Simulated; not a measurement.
An input:

Input:
```yaml
crystal:
  lattice:
    - [6.0956178653, 1.866532517, 0.0]
    - [-6.0956178653, 1.866532517, 0.0]
    - [-1.9226295425, 0.0, 6.2735903612]
  atoms:
    - { symbol: Ti, position: [0.8056206739, 0.1943793261, 0.7173452371] }
    - { symbol: Ti, position: [0.1943793261, 0.8056206739, 0.2826547629] }
    - { symbol: Ti, position: [0.1006853657, 0.8993146343, 0.7096477488] }
    - { symbol: Ti, position: [0.8993146343, 0.1006853657, 0.2903522512] }
    - { symbol: O, position: [0.0582825081, 0.9417174919, 0.3706243325] }
    - { symbol: O, position: [0.9417174919, 0.0582825081, 0.6293756675] }
    - { symbol: O, position: [0.6386551925, 0.3613448075, 0.7061866463] }
    - { symbol: O, position: [0.3613448075, 0.6386551925, 0.2938133537] }
    - { symbol: O, position: [0.1325847212, 0.8674152788, 0.0037248255] }
    - { symbol: O, position: [0.8674152788, 0.1325847212, 0.9962751745] }
    - { symbol: O, position: [0.7360034204, 0.2639965796, 0.3470079638] }
    - { symbol: O, position: [0.2639965796, 0.7360034204, 0.6529920362] }
kpoints:
  mp_grid: { grid: [8, 8, 5] }
hamiltonian:
  xc: r2scan
  pseudopotentials: { paw: { folder: ./paw }, kind: paw }
scf:
  occupations: { method: gaussian, width: 0.01 }
relax:
  f_tol: 0.002
  max_steps: 60
  cell: { stress_tol: 0.03 }
output: { eigenvalues: true }
```

Question: How many symmetry operations and irreducible k-points will the run report?

Answer: 4 operations, 93 of 320 k-points.

Question: With a cutoff of 500 eV, how many plane waves at Γ?

Answer: 3621.

It took around 10 core-minutes (rough) on shared server cores.

Space group C2/m. The workflow started from a Materials Project entry (that database holds measured and hypothetical structures alike); the Crystallography Open Database copy checked does not list it. It is not the phase usual at ambient conditions (space group No. 61, 136, 141). The cell was relaxed with r²SCAN under the symmetry of its start; its stability against distortions is not shown here. The run is not spin-polarised.

Potentials: the earlier of the program's two PAW sets. The files were generated under PBE; for other functionals the program regenerates the frozen cores, and for LDA and PBEsol the local potential too.

The program is a plane-wave DFT code.
